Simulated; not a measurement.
Ga:
```
CELL_PARAMETERS angstrom
      2.66710     0.00000     0.00000
     -1.33355     2.30978     0.00000
      0.00000     0.00000    26.00000
ATOMIC_POSITIONS crystal
  Ga 0.00000 0.00000 0.50000
```
Free-standing layer in the xy plane with vacuum along z and no interaction between images.

Relaxed with r²SCAN+D4. Special points in fractions of this cell's reciprocal vectors: Γ (0.000, 0.000, 0.000); M (0.500, 0.000, 0.000); K (0.333, 0.333, 0.000).

Problem. List the band energies nearest the Fermi level at these points for r²SCAN+D4 (plane waves, PAW).

Solution. In eV from the Fermi level; about four levels below and three above (degenerate sets whole), none deeper than 8.9 eV; … stands for higher levels left out; points with the same levels are listed once.

```csv
k,below,above
Γ,-2.26,3.47 …
M,-3.15 -2.47,4.24 …
K,-0.26 -0.21 -0.21,…
```

Space group P6/mmm (flat triangular-type). The layer was typed in or built on a layer type; whether it exists free-standing was not checked. It is flat by the symmetry kept. Symmetry was held in the r²SCAN+D4 relaxation; its stability against distortions is not shown here. The pairwise dispersion correction was not fitted to metals. Spin–orbit coupling is left out wherever it is not named.

Potentials: the later of the program's two PAW sets.
